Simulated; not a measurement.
ZrO$_{2}$:
```cif
data_O8Zr4
_chemical_formula_sum 'Zr4 O8'
_space_group_name_H-M_alt 'P 1'
_space_group_IT_number 1
_cell_length_a 5.28672
_cell_length_b 5.07216
_cell_length_c 5.09777
_cell_angle_alpha 90.000
_cell_angle_beta 90.000
_cell_angle_gamma 90.000
loop_
_space_group_symop_operation_xyz
  'x, y, z'
loop_
_atom_site_label
_atom_site_type_symbol
_atom_site_fract_x
_atom_site_fract_y
_atom_site_fract_z
_atom_site_occupancy
Zr1 Zr 0.03050 0.73358 0.74881 1
Zr2 Zr 0.96950 0.26642 0.24881 1
Zr3 Zr 0.46950 0.73358 0.24881 1
Zr4 Zr 0.53050 0.26642 0.74881 1
O1 O 0.22921 0.46375 0.50010 1
O2 O 0.77079 0.53625 0.00010 1
O3 O 0.27079 0.46375 0.00010 1
O4 O 0.72921 0.53625 0.50010 1
O5 O 0.36589 0.93233 0.60710 1
O6 O 0.63411 0.06767 0.10710 1
O7 O 0.13411 0.93233 0.10710 1
O8 O 0.86589 0.06767 0.60710 1
```

Relaxed with r²SCAN.

Give the optical modes at the zone centre with their infrared activity from DFPT, r²SCAN in a plane-wave PAW code.

Transverse frequencies, without the LO–TO term; a row sums one degenerate level.

```tsv
ω (cm⁻¹)	degeneracy	IR ((D/Å)²/amu)	activity	symmetry
121	1	8.15	IR	A1
166	1	0.20	IR	B1
168	1	0.00	IR-inactive	A2
183	1	0.00	IR-inactive	A2
186	1	4.70	IR	A1
187	1	9.21	IR	B2
193	1	0.00	IR-inactive	A2
228	1	32.59	IR	B2
251	1	24.95	IR	B1
286	1	0.31	IR	A1
290	1	10.42	IR	B1
302	1	2.79	IR	B2
305	1	0.00	IR-inactive	A2
316	1	53.12	IR	A1
330	1	12.39	IR	B2
341	1	31.50	IR	B1
352	1	0.21	IR	A1
375	1	6.61	IR	A1
389	1	40.87	IR	B1
389	1	58.82	IR	B2
392	1	0.00	IR-inactive	A2
444	1	35.63	IR	A1
462	1	3.10	IR	B1
468	1	0.00	IR-inactive	A2
509	1	10.36	IR	B2
536	1	0.12	IR	B2
562	1	0.00	IR-inactive	A2
564	1	1.60	IR	A1
612	1	2.91	IR	B1
632	1	0.00	IR-inactive	A2
663	1	0.00	IR-inactive	A2
680	1	0.68	IR	B1
724	1	8.43	IR	B2
```

How high does the top mode go among those that the LO–TO term moves?

718 cm⁻¹ for q along x, 792 cm⁻¹ for q along y, 697 cm⁻¹ for q along z.

Space group Pca2_1. The r²SCAN relaxation kept the symmetry of its start. No spin polarisation was allowed.

Potentials: the earlier of the program's two PAW sets. The files were generated under PBE; for other functionals the program regenerates the frozen cores, and for LDA and PBEsol the local potential too.
